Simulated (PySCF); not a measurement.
## H3In (SMILES [InH3]): values from several kinds of calculation

| quantity | value | level | conditions |
|---|---|---|---|
| dipole moment | 0.00 D | B3LYP/def2-TZVPD, PySCF | [1] |
| dipole moment | 0.00 D | ωB97X/def2-TZVPD, PySCF | [1] |
| highest occupied level | -8.00 eV | B3LYP/def2-TZVPD, PySCF | [1] |
| highest occupied level | -10.56 eV | ωB97X/def2-TZVPD, PySCF | [1] |
| mean static polarisability | 42.4 bohr³ | B3LYP/def2-TZVPD, PySCF | [1] |
| mean static polarisability | 41.6 bohr³ | ωB97X/def2-TZVPD, PySCF | [1] |
| orbital gap | 5.79 eV | B3LYP/def2-TZVPD, PySCF | [1] |
| orbital gap | 10.42 eV | ωB97X/def2-TZVPD, PySCF | [1] |

[1] gas phase, geometry B3LYP-D3(BJ)/def2-TZVPD.

Read each number with its level of theory.
